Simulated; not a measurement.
WS₂ in space group R3m (No. 160; W on 3a, S on 3a, S on 3a) is relaxed with the unnamed program at the PBE level (PAW). What lattice parameters of the conventional cell result?

a = 3.188 Å, c = 22.427 Å.

Give the free coordinates with the occupied sites.

In one choice of origin and axes:

```csv
atom,site,symmetry,x,y,z
W,3a,3m,0.0000,0.0000,0.0007
S,3a,3m,0.0000,0.0000,0.4041
S,3a,3m,0.0000,0.0000,0.2640
```

Is it a metal or does it have a gap at this level?

A gap of 1.64 eV, indirect.

The workflow started from a Materials Project entry (that database holds measured and hypothetical structures alike); the Crystallography Open Database files this formula in space group No. 160, but the cells were not matched. It is not the phase usual at ambient conditions (space group No. 194). The PBE relaxation kept the symmetry of its start; whether a distortion lowers the energy is not shown. The run is not spin-polarised. A crystal of weakly bound layers computed without a dispersion correction: the cell and the soft elastic constants depend strongly on that. Spin–orbit coupling is left out wherever it is not named.

Potentials: the later of the program's two PAW sets.
